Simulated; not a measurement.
HfGeSe:
Space group P4/nmm, origin choice 1 (No. 129); a = 3.728 Å, b = 3.728 Å, c = 8.246 Å, α = 90.00°, β = 90.00°, γ = 90.00°

```tsv
atom	site	symmetry	x	y	z
Hf	2c	4mm	0.5000	0.0000	0.2614
Ge	2a	-4m2	0.0000	0.0000	0.0000
Se	2c	4mm	0.0000	0.5000	0.3802
```

Relaxed with PBE.

### Question
Which orbitals make up the states near the Fermi level in plane-wave PAW PBE?

### Answer
Within 0.5 eV of the Fermi level: Hf 5d 62 %, Ge 4p 18 %, Se 4p 9 %, Ge 4s 5 %. Projections are on Löwdin-orthogonalised atomic valence shells; empty p or d shells of many metals are not among them.

### Question
Tabulate the density of states.

### Answer
States/eV per cell of 6 atoms, in 0.25 eV bins, energy from the Fermi level.

```csv
E (eV),total,Hf 5d,Se 4p,Ge 4p
-7.85,0.59,0.09,0.01,0.14
-7.60,0.48,0.07,0.01,0.12
-7.35,0.44,0.07,0.01,0.11
-7.10,0.37,0.06,0.01,0.10
-6.85,0.98,0.14,0.38,0.16
-6.60,1.93,0.28,0.98,0.25
-6.35,5.51,0.88,3.42,0.46
-6.10,3.79,0.57,2.15,0.45
-5.85,1.87,0.29,0.92,0.33
-5.60,1.81,0.28,0.85,0.39
-5.35,2.68,0.48,1.47,0.40
-5.10,2.20,0.34,1.04,0.49
-4.85,2.61,0.43,1.24,0.58
-4.60,2.69,0.52,1.35,0.49
-4.35,3.38,0.72,1.85,0.47
-4.10,4.44,0.94,2.63,0.56
-3.85,5.59,1.13,3.47,0.71
-3.60,5.56,1.21,3.17,0.93
-3.35,3.89,1.01,1.91,0.80
-3.10,3.89,1.02,1.66,1.02
-2.85,2.93,0.79,1.09,0.89
-2.60,2.59,0.78,0.75,0.89
-2.35,4.39,1.62,0.76,1.79
-2.10,5.01,1.84,1.01,1.94
-1.85,3.98,1.54,0.86,1.39
-1.60,3.11,1.28,0.68,1.00
-1.35,2.48,0.98,0.57,0.77
-1.10,1.12,0.35,0.28,0.41
-0.85,0.87,0.35,0.13,0.31
-0.60,0.88,0.41,0.11,0.28
-0.35,1.23,0.64,0.13,0.34
-0.10,0.58,0.31,0.06,0.14
0.15,1.15,0.76,0.09,0.16
0.40,2.27,1.54,0.16,0.26
0.65,1.66,1.11,0.15,0.18
0.90,3.13,2.34,0.25,0.21
1.15,3.78,2.71,0.28,0.25
1.40,4.79,3.27,0.30,0.31
1.65,5.21,3.38,0.29,0.42
1.90,6.02,3.83,0.42,0.59
2.15,6.83,4.35,0.47,0.58
2.40,7.76,4.91,0.54,0.70
2.65,4.76,3.16,0.38,0.40
2.90,4.96,3.27,0.46,0.52
3.15,3.64,1.99,0.62,0.42
3.40,4.37,2.31,0.77,0.45
3.65,5.26,2.43,0.87,0.60
3.90,4.47,1.91,0.74,0.73
```

The first step of the workflow began from a Materials Project structure, measured or hypothetical; the Crystallography Open Database files this formula in space group No. 129, but the cells were not matched. Whether it is the stable phase at ambient conditions was not checked. Symmetry was held in the PBE relaxation; whether a distortion lowers the energy is not shown. The run is not spin-polarised. Scalar-relativistic: spin–orbit coupling is off unless named, which matters more the heavier the elements.

Potentials: the later of the program's two PAW sets.
